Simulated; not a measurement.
Input:

Input:
```yaml
crystal:
  lattice:
    - [0.0, 3.1418101677, 3.1418101677]
    - [3.1418101677, 0.0, 3.1418101677]
    - [3.1418101677, 3.1418101677, 0.0]
  atoms:
    - { symbol: Se, position: [0.5, 0.5, 0.5] }
    - { symbol: Se, position: [0.75, 0.75, 0.75] }
kpoints:
  mp_grid: { grid: [11, 11, 11] }
hamiltonian:
  xc: r2scan
  pseudopotentials: { kind: paw }
scf:
  occupations: { method: gaussian, width: 0.05 }
relax:
  f_tol: 0.002
  max_steps: 60
  cell: { stress_tol: 0.008 }
output: { eigenvalues: true }
```

Output (shortened):

```
Pseudopotential: Se, paw, valence charge 16
Functional definition: r2SCAN
Crystal: 2 atoms, lattice volume = 62.025 Å³
Basis set: ecut = 500 eV, 1591 PW (Γ), exchange–correlation on 144×144×144 points (64 copies of the dense FFT grid, shifted against one another)
Bands: 20, of which v1, the nominal top of the filled ones, is band 16 counted from 1 (15 counted from 0)
Symmetry: 48 space group operations
Space group: Fd-3m (ITA 227), of the structure as read, at distance tolerance 4.0e-5 Å
k-points: 56 of 1331
SCF iter   1: F=—  HF=-10954.913489 eV  |F-HF|=—  |Δ(HF+E_count)|=         —  Δρ=1.36e-3  dr2=6.37e-4  dr2_τ=1.37e-3  ethr=1.77e-3  ⟨swp⟩=5.6  Hψ=5166  notcnv=0
preconditioner: auto → LDOS
SCF iter   2: F=—  HF=-10954.914758 eV  |F-HF|=—  |Δ(HF+E_count)|=   1.27e-3  Δρ=6.72e-4  dr2=2.45e-4  dr2_τ=1.27e-5  ethr=1.99e-6  ⟨swp⟩=2.9  Hψ=3158  notcnv=0  defer=1
SCF iter   3: F=—  HF=-10954.913560 eV  |F-HF|=—  |Δ(HF+E_count)|=   1.20e-3  Δρ=1.23e-4  dr2=3.20e-6  dr2_τ=1.73e-6  ethr=7.67e-7  ⟨swp⟩=2.0  Hψ=2092  notcnv=0  defer=1
SCF iter   4: F=—  HF=-10954.913572 eV  |F-HF|=—  |Δ(HF+E_count)|=   1.15e-5  Δρ=2.82e-5  dr2=3.17e-7  dr2_τ=2.46e-8  ethr=1.00e-8  ⟨swp⟩=2.0  Hψ=2028  notcnv=0  defer=1
iter 5 did not close the SCF: its close was put off for the readings that it lacked (scf_convergence_deferred on its scf_iter line)
SCF iter   5: F=-10954.913573 eV  HF=-10954.913573 eV  |F-HF|=3.45e-8  |Δ(HF+E_count)|=   1.14e-6  Δρ=6.51e-6  dr2=3.63e-8  dr2_τ=9.08e-10  ethr=9.91e-10  ⟨swp⟩=2.0  Hψ=2028  notcnv=0  defer=1
SCF iter   6: F=-10954.913573 eV  HF=-10954.913573 eV  |F-HF|=5.28e-11  |Δ(HF+E_count)|=   4.70e-8  Δρ=1.16e-6  dr2=1.57e-9  dr2_τ=1.77e-11  ethr=1.14e-10  ⟨swp⟩=2.9  Hψ=3897  notcnv=0
SCF 1 converged in 6 iterations: F = -10954.913573 eV  dr2 = 1.57e-9
relax step   1: F+E_penalty+E_count = -10954.91357309 eV  Δ(F+E_penalty+E_count) = +0.000e0 eV  max|allowed force component| = 1.388e-17 eV/Å  Δτ_max = 0.0000 Å  P = +0.098 GPa  Ω = 62.025 Å³  (6 SCF iters, dr2 threshold 1.00e-7 eV, accepted)
Crystal: 2 atoms, lattice volume = 62.228 Å³
iter 1 solved again at ethr=6.57e-9 eV; its pass at ethr=3.10e-3 eV (dr2=2.10e-6 eV) is discarded
SCF iter   1: F=—  HF=-10954.913496 eV  |F-HF|=—  |Δ(HF+E_count)|=         —  Δρ=3.05e-5  dr2=6.76e-7  dr2_τ=1.44e-5  ethr=6.57e-9  ⟨swp⟩=3.0  Hψ=6317  notcnv=0
preconditioner: auto → LDOS
SCF iter   2: F=—  HF=-10954.913604 eV  |F-HF|=—  |Δ(HF+E_count)|=   1.08e-4  Δρ=2.79e-5  dr2=5.83e-7  dr2_τ=1.05e-8  ethr=2.11e-9  ⟨swp⟩=3.0  Hψ=2198  notcnv=0
SCF iter   3: F=—  HF=-10954.913604 eV  |F-HF|=—  |Δ(HF+E_count)|=   2.88e-7  Δρ=1.36e-5  dr2=2.01e-7  dr2_τ=2.61e-9  ethr=1.82e-9  ⟨swp⟩=2.0  Hψ=2025  notcnv=0
SCF iter   4: F=—  HF=-10954.913604 eV  |F-HF|=—  |Δ(HF+E_count)|=   2.76e-8  Δρ=8.54e-6  dr2=3.03e-8  dr2_τ=1.81e-9  ethr=6.28e-10  ⟨swp⟩=3.0  Hψ=2040  notcnv=0
SCF iter   5: F=-10954.913604 eV  HF=-10954.913604 eV  |F-HF|=7.31e-9  |Δ(HF+E_count)|=   4.45e-8  Δρ=4.05e-6  dr2=1.01e-8  dr2_τ=2.24e-10  ethr=7.58e-11  ⟨swp⟩=3.9  Hψ=3346  notcnv=0
SCF 2 converged in 5 iterations: F = -10954.913604 eV  dr2 = 1.01e-8
relax step   2: F+E_penalty+E_count = -10954.91360400 eV  Δ(F+E_penalty+E_count) = -3.092e-5 eV  max|allowed force component| = 8.558e-17 eV/Å  Δτ_max = 0.0000 Å  P = -0.040 GPa  Ω = 62.228 Å³  energy of the carried Pulay correction = -5.707e-6 eV  (5 SCF …
Crystal: 2 atoms, lattice volume = 62.169 Å³
iter 1 solved again at ethr=6.96e-10 eV; its pass at ethr=3.10e-3 eV (dr2=2.23e-7 eV) is discarded
SCF iter   1: F=—  HF=-10954.913604 eV  |F-HF|=—  |Δ(HF+E_count)|=         —  Δρ=1.01e-5  dr2=9.26e-8  dr2_τ=1.22e-6  ethr=6.96e-10  ⟨swp⟩=3.1  Hψ=6273  notcnv=0
preconditioner: auto → LDOS
SCF iter   2: F=—  HF=-10954.913613 eV  |F-HF|=—  |Δ(HF+E_count)|=   9.35e-6  Δρ=9.03e-6  dr2=6.33e-8  dr2_τ=1.13e-9  ethr=2.89e-10  ⟨swp⟩=2.6  Hψ=2072  notcnv=0
SCF iter   3: F=—  HF=-10954.913613 eV  |F-HF|=—  |Δ(HF+E_count)|=   4.00e-8  Δρ=4.01e-6  dr2=1.71e-8  dr2_τ=2.24e-10  ethr=1.98e-10  ⟨swp⟩=2.0  Hψ=2025  notcnv=0
SCF iter   4: F=—  HF=-10954.913613 eV  |F-HF|=—  |Δ(HF+E_count)|=   4.66e-9  Δρ=3.62e-6  dr2=9.87e-9  dr2_τ=2.60e-10  ethr=5.34e-11  ⟨swp⟩=2.0  Hψ=2029  notcnv=0
SCF iter   5: F=-10954.913613 eV  HF=-10954.913613 eV  |F-HF|=5.64e-11  |Δ(HF+E_count)|=   5.98e-9  Δρ=6.64e-7  dr2=3.01e-10  dr2_τ=4.03e-12  ethr=1.26e-11  ⟨swp⟩=2.0  Hψ=3714  notcnv=0
SCF 3 converged in 5 iterations: F = -10954.913613 eV  dr2 = 3.01e-10
relax step   3: F+E_penalty+E_count = -10954.91361313 eV  Δ(F+E_penalty+E_count) = -9.124e-6 eV  max|allowed force component| = 1.434e-16 eV/Å  Δτ_max = 0.0000 Å  P =  0.000 GPa  Ω = 62.169 Å³  energy of the carried Pulay correction = -4.052e-6 eV  (5 SCF …
Crystal: 2 atoms, lattice volume = 62.169 Å³
iter 1 solved again at ethr=4.09e-8 eV; its pass at ethr=3.10e-3 eV (dr2=1.31e-5 eV) is discarded
SCF iter   1: F=—  HF=-10954.913617 eV  |F-HF|=—  |Δ(HF+E_count)|=         —  Δρ=8.87e-7  dr2=2.95e-10  dr2_τ=8.95e-11  ethr=4.09e-8  ⟨swp⟩=3.1  Hψ=8129  notcnv=0
preconditioner: auto → LDOS
SCF iter   2: F=—  HF=-10954.913617 eV  |F-HF|=—  |Δ(HF+E_count)|=   2.33e-7  Δρ=3.51e-7  dr2=4.56e-11  dr2_τ=1.39e-12  ethr=9.22e-13 (applied; sched 1.00e-12)  ⟨swp⟩=2.9  Hψ=2571  notcnv=0
SCF iter   3: F=—  HF=-10954.913617 eV  |F-HF|=—  |Δ(HF+E_count)|=  1.64e-11  Δρ=1.37e-7  dr2=1.87e-11  dr2_τ=3.15e-13  ethr=1.42e-13 (applied; sched 1.00e-12)  ⟨swp⟩=2.0  Hψ=2025  notcnv=0
SCF iter   4: F=—  HF=-10954.913617 eV  |F-HF|=—  |Δ(HF+E_count)|=  1.09e-11  Δρ=4.75e-8  dr2=5.65e-13  dr2_τ=1.08e-13  ethr=5.85e-14 (applied; sched 1.00e-12)  ⟨swp⟩=2.0  Hψ=2025  notcnv=0
SCF iter   5: F=-10954.913617 eV  HF=-10954.913617 eV  |F-HF|=5.46e-12  |Δ(HF+E_count)|=  3.64e-12  Δρ=8.50e-9  dr2=4.45e-14  dr2_τ=2.71e-15  ethr=1.00e-12  ⟨swp⟩=4.0  Hψ=4040  notcnv=0
SCF 4 converged in 5 iterations: F = -10954.913617 eV  dr2 = 4.45e-14
relax step   4: F+E_penalty+E_count = -10954.91361708 eV  Δ(F+E_penalty+E_count) = -3.949e-6 eV  max|allowed force component| = 1.318e-16 eV/Å  Δτ_max = 0.0000 Å  P =  0.000 GPa  Ω = 62.169 Å³  stress off target by 2.13e-4 GPa  SCF on the basis re-selected at …
basis re-selected at this cell: Δ(F+E_penalty+E_count) = -3.949e-6 eV, ΔP = +0.000 GPa vs the last step
the relaxation is at rest under the 48 symmetry operations that the run kept from its start: a minimum is not shown …
SCF converged after 5 iterations
Stability not checked: this state was not tested for a lower state beside it, because too few of the mixer's solves of this state at the end of the SCF gave a …
Free energy (F): -10954.913617 eV
Harris-Foulkes:  -10954.913617 eV  (|F-HF|=5.46e-12)
Internal energy: -10954.910849 eV  (E = F + TS)
E sigma→0 (E₀):  -10954.912233 eV
Entropy (-TS):   -0.002768 eV (-1.384 meV/atom)
Fermi energy:    5.692261 eV
--- Per-component energies (eV) ---
  E_band       = -889.499904
  E_kinetic    = 231.805027
  E_local      = -5439.090367  (includes V_loc(G=0)·N_el)
  E_nonlocal   = -1187.553323
  E_hartree    = 2646.036785
  E_xc         = -193.286294
  E_vxc        = -208.038714  (∫ρ·V_xc dr)
  E_paw        = -3851.549704  (= ΣΔE_a)
  E_vpaw       = 410.352435  (= ΣTr[D̂ρ^β])
  E_aug_tail   = -0.000417  (compensation charges beyond the density's cutoff)
  E_vtau       = 10.951878  (kinetic-family band-sum trace: ∫τ·v_τ [+ j·A + Jᵃ·Aᵃ] dr)
  E_ewald      = -3157.743015
  E_core_change = -3.529541  (= ΣΔE_core)
  E_smearing   = -0.002768  (= −TS)
  E_closure    =  0.000000  (closes the sum)
  Σ components = -10954.913617   (vs F -10954.913617, Δ=0.00e0)
  [band-id]    e_kinetic+e_local+e_nonlocal+2·e_hartree+e_vxc+e_vpaw+e_augmentation_tail+e_vtau = -889.499912   (vs E_band -889.499904, Δ=-8.43e-6)
--- Forces (eV/Å), atoms counted from 1 ---
  atom   1  Se     0.00000000     0.00000000     0.00000000
  atom   2  Se     0.00000000     0.00000000     0.00000000
  max |Σ_I F_I| component: 4.16e-17 eV/Å
--- Stress (GPa, compression-positive) ---
       -0.000213       0.000000       0.000000
        0.000000      -0.000213       0.000000
        0.000000       0.000000      -0.000213
  P = ⅓ Tr σ = -0.0002 GPa (-0.002 kbar)
--- Band table (eV; the first three rows and the last of 56) ---
  k-point 0: bands = ["-43.8243", "-43.8243", "-43.8243", "-43.8179", "-43.8179", "-43.8034", "-43.8034", "-43.8010", "-43.8010", "-43.8010", "-10.3856", "-4.8124", "2.0158", "2.0158", "2.0158", "4.8683", "4.8683", "4.8683", "10.4363", "13.8593"]
  k-point 1: bands = ["-43.8245", "-43.8245", "-43.8241", "-43.8176", "-43.8176", "-43.8039", "-43.8039", "-43.8012", "-43.8006", "-43.8006", "-10.3272", "-4.9675", "1.9352", "1.9352", "1.9902", "4.9853", "4.9886", "4.9886", "10.7098", "13.5898"]
  k-point 2: bands = ["-43.8250", "-43.8250", "-43.8236", "-43.8168", "-43.8168", "-43.8047", "-43.8047", "-43.8017", "-43.8000", "-43.8000", "-10.1578", "-5.3801", "1.7458", "1.7458", "1.8826", "5.2797", "5.2797", "5.3850", "11.3734", "13.2558"]
  k-point 55: bands = ["-43.8280", "-43.8276", "-43.8154", "-43.8130", "-43.8114", "-43.8102", "-43.8100", "-43.8081", "-43.7974", "-43.7970", "-8.4271", "-7.9710", "0.1193", "0.4019", "4.1205", "4.8335", "7.2415", "7.2591", "11.7100", "12.3288"]
--- Relaxed structure (3 steps of the walk, 3 accepted, 1 SCFs on fresh bases) ---
  F+E_penalty+E_count = -10954.91361708 eV   max|allowed force component| = 1.318e-16 eV/Å   (the final SCF, on the basis selected at the relaxed cell)
  cell:  # Å, volume = 62.1695 Å³
    - [0.0, 3.1442399406180765, 3.1442399406180765]
    - [3.1442399406180765, 0.0, 3.1442399406180765]
    - [3.1442399406180765, 3.1442399406180765, 0.0]
  atoms:
    - { symbol: Se, position: [0.49999999999999994, 0.49999999999999994, 0.49999999999999994] }
    - { symbol: Se, position: [0.7499999999999998, 0.7499999999999998, 0.7499999999999998] }
```

Cost: roughly 40 core-seconds on shared cores.

The start of the workflow was typed in or built on a structure type; neither database checked (COD, Materials Project) lists it. It is not the phase usual at ambient conditions (space group No. 152). The cell was relaxed with r²SCAN under the symmetry of its start; whether a distortion lowers the energy is not shown. Spin–orbit coupling is left out wherever it is not named.

Potentials: the later of the program's two PAW sets.

The program is a plane-wave DFT code.
